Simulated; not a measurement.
# Equation of state of Li₂NbF₆

A database entry relaxed whole under r2SCAN (P-31m):

```
Li Nb F
1.0
     4.92298    0.00000    0.00000
    -2.46149    4.26343    0.00000
     0.00000    0.00000    4.59103
Li Nb F
2 1 6
Direct
  0.33333 0.66667 0.50000
  0.66667 0.33333 0.50000
  0.00000 0.00000 0.00000
  0.32680 0.00000 0.25546
  0.00000 0.32680 0.25546
  0.67320 0.67320 0.25546
  0.00000 0.67320 0.74454
  0.67320 0.00000 0.74454
  0.32680 0.32680 0.74454
```

The cell was scaled uniformly, its shape held, and the atoms relaxed at each volume with plane-wave PAW DFT (r2SCAN, 500 eV, 8×8×7 Γ-centred mesh, fermi-dirac occupations of width 0.100 eV; no spin, no spin-orbit coupling). One row is withheld.

```json
{"volume (Å³/atom)": "10.064", "energy over the lowest (meV/atom)": "8.9", "pressure (GPa)": "4.89"}
{"volume (Å³/atom)": "10.278", "energy over the lowest (meV/atom)": "3.7", "pressure (GPa)": "3.04"}
{"volume (Å³/atom)": "10.493", "energy over the lowest (meV/atom)": "?", "pressure (GPa)": "?"}
{"volume (Å³/atom)": "10.707", "energy over the lowest (meV/atom)": "0.0", "pressure (GPa)": "0.00"}
{"volume (Å³/atom)": "10.921", "energy over the lowest (meV/atom)": "0.9", "pressure (GPa)": "-1.26"}
{"volume (Å³/atom)": "11.135", "energy over the lowest (meV/atom)": "3.4", "pressure (GPa)": "-2.35"}
{"volume (Å³/atom)": "11.349", "energy over the lowest (meV/atom)": "7.2", "pressure (GPa)": "-3.30"}
```

Fit the pressures of the other rows to the third-order Birch-Murnaghan form.

With f = [(V₀/V)^(2/3) − 1]/2 and P = 3B₀f(1 + 2f)^(5/2)[1 + 3(B₀′ − 4)f/2], least squares gives V₀ = 10.71 Å³ an atom, B₀ = 66.6 GPa and B₀′ = 5.6; the rows miss the fit by less than 0.01 GPa. The slope of the energies differs from these pressures by 0.09 GPa, since they are taken to zero smearing while pressures follow the free energy.

What does the withheld row hold?

The fit gives 1.42 GPa at 10.493 Å³; the run gave 1.41 GPa and 0.9 meV an atom.

Caveats: the shape of the cell was held, so B₀ is an upper bound where the axes differ in stiffness; 0 K, fixed nuclei; the symmetry was kept, and this need not be the phase that is stable at 0 K; one mesh for all volumes; every run is gapless at this level; pressure is positive in compression.

Cost: 8 timed runs behind this (inputs of 9 atoms) took 7.8 to 12 s of wall time each (median 11 s), on 4 threads of AMD EPYC 9R45 (Zen 5). Launch command: `dft run input.yaml --threads 4 --pin off --max-ram 10240MiB --backend cpu --events-out ev --progress --plain --runs-dir out`. The hosts were shared with other jobs. The program was a development build.
